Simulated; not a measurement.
Infrared lines of transverse zone-centre modes from the unnamed program at the PBE level (PAW):

| ω (cm⁻¹) | relative intensity |
|---|---|
| 588 | 100 |
| 708 | 10 |
| 780 | 39 |

**Question.** Pick the material that matches.
(A) AlN, wurtzite
(B) SiC, zinc blende
(C) Si3N4, Fd-3m (Si on 16c, Si on 8b, N on 32e)
(D) SiC, P6_222 (Si on 3d, C on 3c)

**Answer.** C, Si3N4, Fd-3m (Si on 16c, Si on 8b, N on 32e)

Symmetry was held in the PBE relaxation.

Potentials: the later of the program's two PAW sets.
